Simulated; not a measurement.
## RaS in the CrB-type structure

Computed with an electronic-structure code (plane waves, PAW, 600 eV cutoff): PBEsol, scalar-relativistic, no spin polarisation, Γ-centred 6×6×6 mesh, 0.05 eV Gaussian smearing; PAW files: the program's generated set soft_2.

```
Ra S
1.0
     2.07848   -6.06581    0.00000
     2.07848    6.06581    0.00000
     0.00000    0.00000    5.02140
Ra S
2 2
Direct
  0.88153 0.11847 0.25000
  0.11847 0.88153 0.75000
  0.62067 0.37933 0.25000
  0.37933 0.62067 0.75000
```

This is a trial structure: the heavier alkaline earths' oxides and chalcogenides take the rock-salt structure.

The cell is relaxed to zero pressure at this level.

Path: Γ–Y–C0 | Σ0–Γ–Z–A0 | E0–T–Y | Γ–S–R–Z–T, with Γ = (0.000, 0.000, 0.000), Y = (-0.500, 0.500, 0.000), C0 = (-0.279, 0.721, 0.000), Σ0 = (0.279, 0.279, 0.000), Z = (0.000, 0.000, 0.500), A0 = (0.279, 0.279, 0.500), E0 = (-0.279, 0.721, 0.500), T = (-0.500, 0.500, 0.500), S = (0.000, 0.500, 0.000), R = (0.000, 0.500, 0.500) in reciprocal vectors of the calculation's cell.

Problem. Is it a metal or an insulator, and if it has a gap, where are the band edges on this path?

Solution. An insulator with a gap of 2.10 eV on the path, the valence band topping between Σ0 and Γ and the conduction band bottoming at Y; the smallest direct gap is 2.14 eV.

Bands as a text map, energy in eV from the Fermi level (dashes), each leg drawn with the same width:
```
  2.86 |   **    *      *    * * *      *  * *     ***   *    *  **     
  2.57 |  **   *      * *   *                 *          **             
  2.29 | *  ***          * ** *   *    *    *  ** ***     ****          
  2.00 |****    *      ** **                     *                      
  1.71 |**              **** *     ****      *   ***                    
  1.43 |  *    *            *                 *                         
  1.14 |** ****          ***                   ****                     
  0.86 |                                                                
  0.57 |                                                                
  0.29 |                                                                
  0.00 |----------------------------------------------------------------
 -0.29 |                                                                
 -0.57 |                                                                
 -0.86 |                                                                
 -1.14 |*******       *******      ***        ***********   *           
 -1.43 |**     *  ****  ***********   **     **  ***     *** ******     
 -1.71 |  ***** **     *** *****  *************** ***     ****   *******
 -2.00 |****   ***     ******   ***       **     *****   ********      *
 -2.29 |   ************ *    *   * ***         **  ****** **  *         
 -2.57 |    ***  *     *     *  *     *       ***   * *****    *        
 -2.86 |       ** ******      **       *     **      *****      ***     
 -3.14 |         *   *                  *    *       ****          **   
 -3.43 |          *****                  ****                        ***
 -3.71 |                                                                
 -4.00 |                                                                
 -4.29 |                                                                
 -4.57 |                                                                
 -4.86 |                                                                
        Γ    Y     CΣ     Γ    Z    AE    T     YΓ     S    R    Z     T
```

Formal charges Ra²⁺, S²⁻ balance and leave closed shells on every ion, so a band insulator is expected, and the gap is 2.10 eV.

Kohn–Sham gaps of semilocal functionals lie under measured ones, often by a third or more. No spin–orbit coupling, a notable omission for heavy elements.

The PBEsol single point behind this (4 atoms in its input) needed 56 s of wall time on 4 threads (processor not recorded). Launch command: `dft run input.yaml --threads 4 --pin off --max-ram 4096MiB --backend cpu --events-out ev --progress --plain --runs-dir out`. The program was a development build.
